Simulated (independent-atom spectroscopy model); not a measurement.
# Angle-resolved photoemission from 17 nm Cr on Si

Simulated: angle-resolved photoelectron peak ratio of a uniform film on a substrate, with effective attenuation lengths from TPP-2M inelastic mean free paths (nominal band gaps) corrected for elastic scattering by the single-scattering albedo, Dirac-Hartree-Slater cross sections, magic-angle geometry in the dipole approximation. Angles are from the surface normal. Film Cr (6.47 g/cm³) on Si (2.33 g/cm³), photon energy 9251.7 eV, peaks Cr 1s (film) and Si 1s (substrate).

Attenuation lengths: 4.08 nm for the film peak in the film, 8.46 nm for the substrate peak in the film and 12.1 nm in the substrate.

The ratio is R = R∞·[1 − exp(−d/(L_f cos θ))]/exp(−d/(L_s cos θ)), with L_f and L_s the first two lengths and R∞ = 3.688 the ratio of the bulk signals, which holds the third.

```
emission angle (°)  film/substrate ratio
                 0                  27.1
                10                  28.0
                20                  31.0
                30                  37.3
                40                  50.7
                45                  63.1
                50                  84.0
                55                   123
```
